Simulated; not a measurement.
Unnamed-code input:

Unnamed-code input:
```yaml
crystal:
  lattice:
    - [0.0, 3.0043472483, 3.0043472483]
    - [3.0043472483, 0.0, 3.0043472483]
    - [3.0043472483, 3.0043472483, 0.0]
  atoms:
    - { symbol: S, position: [0.0, 0.0, 0.0] }
    - { symbol: Pb, position: [0.5, 0.5, 0.5] }
kpoints:
  mp_grid: { grid: [8, 8, 8] }
  band_path:
    path:
      - [[0.0, 0.0, 0.0], [0.5, 0.0, 0.5], [0.625, 0.25, 0.625]]  # Γ-X-U
      - [[0.375, 0.375, 0.75], [0.0, 0.0, 0.0], [0.5, 0.5, 0.5], [0.5, 0.25, 0.75], [0.5, 0.0, 0.5]]  # K-Γ-L-W-X
      - [VBM, CBM]
    npoints: 18
basis: { xc_grid: 2 }
hamiltonian:
  xc: pbe
  pseudopotentials: { kind: paw }
scf:
  n_extra_bands: 8
  convergence: { dr2_threshold: 0.0000000001 }
  occupations: { method: fixed }
checkpoint: { write: static.run }
output:
  forces: true
  stress: true
  eigenvalues: true
  cutoff_correction: 700 eV
  dos:
    e_range: [-15.0, 12.0]
    de: 0.05
    nscf_kmesh: { grid: [12, 12, 12] }
    projected: { site_lists: { cell: [Pb, S] } }
```

Output (shortened):

```
Pseudopotentials: kind: paw
Pseudopotential: S, paw, valence charge 6
Pseudopotential: Pb, paw, valence charge 14
Functional definition: PBE
Crystal: 2 atoms, lattice volume = 54.235 Å³
Basis set: ecut = 420 eV, 1067 PW (Γ), exchange–correlation on 60×60×60 points (8 copies of the dense FFT grid, shifted against one another)
Bands: 18, of which v1, the nominal top of the filled ones, is band 10 counted from 1 (9 counted from 0)
Symmetry: 48 space group operations
Space group: Fm-3m (ITA 225), of the structure as read, at distance tolerance 3.8e-5 Å
k-points: 29 of 512
Initial wavefunctions: pseudopotential atomic-orbital guess
Eigensolver: davidson
Functional: x = pbe(κ = 0.804, μ = 0.2195149727645171), c = pbe(β = 0.06672455060314922)
SCF iter   1: F=—  HF=-12809.572799 eV  |F-HF|=—  |Δ(HF+E_count)|=         —  Δρ=1.06e-3  dr2=1.04e-3  ethr=1.77e-3  ⟨swp⟩=4.9  Hψ=2332  notcnv=0  defer=156
all-band conjugate gradients solve this SCF's bands
preconditioner: auto → none
SCF iter   2: F=—  HF=-12809.571601 eV  |F-HF|=—  |Δ(HF+E_count)|=   1.20e-3  Δρ=6.84e-4  dr2=3.08e-4  ethr=5.19e-6  ⟨swp⟩=2.4  Hψ=1121  notcnv=0  defer=166
SCF iter   3: F=—  HF=-12809.571530 eV  |F-HF|=—  |Δ(HF+E_count)|=   7.11e-5  Δρ=2.81e-4  dr2=2.17e-5  ethr=1.54e-6  ⟨swp⟩=2.0  Hψ=518  notcnv=0  defer=162
SCF iter   4: F=—  HF=-12809.571552 eV  |F-HF|=—  |Δ(HF+E_count)|=   2.27e-5  Δρ=1.26e-4  dr2=9.99e-6  ethr=1.09e-7  ⟨swp⟩=2.0  Hψ=733  notcnv=0  defer=146
SCF iter   5: F=—  HF=-12809.571551 eV  |F-HF|=—  |Δ(HF+E_count)|=   1.83e-6  Δρ=5.41e-5  dr2=2.10e-6  ethr=4.99e-8  ⟨swp⟩=2.1  Hψ=653  notcnv=0  defer=114
SCF iter   6: F=—  HF=-12809.571548 eV  |F-HF|=—  |Δ(HF+E_count)|=   2.16e-6  Δρ=1.58e-5  dr2=1.91e-7  ethr=1.05e-8  ⟨swp⟩=2.6  Hψ=738  notcnv=0  defer=104
SCF iter   7: F=—  HF=-12809.571548 eV  |F-HF|=—  |Δ(HF+E_count)|=   7.19e-8  Δρ=2.48e-6  dr2=4.91e-9  ethr=9.57e-10  ⟨swp⟩=2.0  Hψ=718  notcnv=0  defer=104
SCF iter   8: F=—  HF=-12809.571548 eV  |F-HF|=—  |Δ(HF+E_count)|=   1.71e-9  Δρ=7.76e-7  dr2=4.36e-10  ethr=2.46e-11  ⟨swp⟩=2.7  Hψ=734  notcnv=0  defer=104
SCF iter   9: F=-12809.571548 eV  HF=-12809.571548 eV  |F-HF|=1.09e-11  |Δ(HF+E_count)|=  1.69e-10  Δρ=1.51e-7  dr2=1.70e-11  ethr=1.00e-12  ⟨swp⟩=10.9  Hψ=3119  notcnv=0
SCF 1 converged in 9 iterations: F = -12809.571548 eV  dr2 = 1.70e-11
NSCF: frozen V_eff on 16 k-points
NSCF: frozen V_eff on 16 k-points
NSCF: frozen V_eff on 16 k-points
NSCF: frozen V_eff on 12 k-points
NSCF: frozen V_eff on 4 k-points
NSCF: frozen V_eff on 3 k-points
NSCF: frozen V_eff on 3 k-points
NSCF: frozen V_eff on 3 k-points
NSCF: frozen V_eff on 3 k-points
NSCF: frozen V_eff on 129 k-points
NSCF: frozen V_eff on 72 k-points
SCF converged after 9 iterations
Free energy (F): -12809.571548 eV
Harris-Foulkes:  -12809.571548 eV  (|F-HF|=1.09e-11)
Internal energy: -12809.571548 eV  (E = F + TS)
E sigma→0 (E₀):  -12809.571548 eV
Estimated correction to a cutoff of 700 eV: -0.001042 eV
Fermi energy:    7.816256 eV
--- Per-component energies (eV) ---
  E_band       = -64.762664
  E_kinetic    = 392.565312
  E_local      = -1249.907137  (includes V_loc(G=0)·N_el)
  E_nonlocal   = 378.450422
  E_hartree    = 484.639683
  E_xc         = -318.126429
  E_vxc        = -219.934171  (∫ρ·V_xc dr)
  E_paw        = -11003.279338  (= ΣΔE_a)
  E_vpaw       = -335.216372  (= ΣTr[D̂ρ^β])
  E_aug_tail   = 0.000051  (compensation charges beyond the density's cutoff)
  E_ewald      = -1493.914112
  E_smearing   =  0.000000  (= −TS)
  E_closure    = 0.000000  (closes the sum)
  Σ components = -12809.571548   (vs F -12809.571548, Δ=0.00e0)
  [band-id]    e_kinetic+e_local+e_nonlocal+2·e_hartree+e_vxc+e_vpaw+e_augmentation_tail = -64.762528   (vs E_band -64.762664, Δ=1.36e-4)
--- Forces (eV/Å), atoms counted from 1 ---
  atom   1  S      0.00000000     0.00000000     0.00000000
  atom   2  Pb     0.00000000     0.00000000     0.00000000
  max |Σ_I F_I| component: 0.0 eV/Å
--- Stress (GPa, compression-positive) ---
       -0.000013       0.000000       0.000000
        0.000000      -0.000013       0.000000
        0.000000       0.000000      -0.000013
  P = ⅓ Tr σ =  0.0000 GPa ( 0.000 kbar)
  The stress holds the Pulay correction. Without it, at fixed plane waves, as pw.x and ABINIT print it: P = -0.0154 GPa
  The stress includes an estimate of the error left by incomplete SCF convergence (largest component -0.0001 GPa).
--- Band table (eV; the first three rows and the last of 29) ---
  k-point 0: bands = ["-8.9225", "-8.9225", "-8.9225", "-8.9057", "-8.9057", "-5.4054", "1.7537", "5.8650", "5.8650", "5.8650", "12.9491", "12.9491", "12.9491", "14.6483", "14.6483", "14.6483", "16.6148", "16.9018"]
  k-point 1: bands = ["-8.9217", "-8.9196", "-8.9196", "-8.9065", "-8.9065", "-5.2805", "1.3595", "5.9037", "5.9037", "6.1543", "11.7974", "12.2291", "12.2291", "14.5840", "15.0003", "15.0003", "17.7065", "17.8544"]
  k-point 2: bands = ["-8.9233", "-8.9233", "-8.9203", "-8.8981", "-8.8981", "-4.9356", "0.4888", "6.0136", "6.0136", "6.7448", "10.2185", "11.0848", "11.0848", "14.7512", "15.8282", "15.8282", "19.5655", "19.8065"]
  k-point 28: bands = ["-8.9946", "-8.9080", "-8.9080", "-8.9039", "-8.8701", "-3.8505", "0.0515", "3.7165", "3.7165", "6.9048", "10.0605", "12.4977", "12.4977", "15.9387", "15.9387", "19.6371", "19.9631", "20.4517"]
  band table: 18 of 18 bands, residual norms ≤ 1.0e-3 eV
```

Cost: around 5 core-seconds (rough) on shared cores.

The cell was relaxed with PBE under the symmetry of its start. Scalar-relativistic: spin–orbit coupling is off unless named, which matters more the heavier the elements.

Potentials: the later of the program's two PAW sets.

The unnamed code is a plane-wave DFT program.
